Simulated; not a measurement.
BeCl₂ in space group Ibam (No. 72; Be on 4a, Cl on 8j) at seven volumes, plane-wave PAW LDA, shape and atoms relaxed at each. One row is withheld.

| V (Å³/atom) | P (GPa) | gap on the k-mesh (eV) |
|---|---|---|
| 18.386 | 1.78 | 5.65 |
| 18.992 | 1.02 | 5.76 |
| 19.598 | 0.46 | 5.87 |
| 20.204 | 0.00 | 5.97 |
| 20.810 | -0.30 | 6.06 |
| 21.416 | -0.54 | 6.15 |
| 22.022 | ? | ? |

Task: Fit the shown pressures and predict the withheld one.

Result: P = (3/2)B₀(x^(7/2) − x^(5/2))[1 + (3/4)(B′ − 4)(x − 1)] with x = (V₀/V)^(2/3). Least squares on the six rows gives V₀ = 20.227 Å³/atom, B₀ = 12.3 GPa, B′ = 9.08. At V = 22.022, x = 0.9449 and P = -0.70 GPa. The run itself gave -0.68 GPa.

Task: Do the same for the gap.

Result: A parabola in y = ln(V/V₀) gives E_g = 5.97 + (3.2)y + (-2)y² eV; at y = 0.0850 that is 6.23 eV. The run gave 6.22 eV.

The workflow started from a Materials Project entry (that database holds measured and hypothetical structures alike); the Crystallography Open Database files this formula in space group No. 72, but the cells were not matched. Its standing as an ambient phase is unchecked. Symmetry was held in the LDA relaxation; whether a distortion lowers the energy is not shown. A crystal of weakly bound chains computed without a dispersion correction: the cell and the soft elastic constants depend strongly on that.

Potentials: the later of the program's two PAW sets.
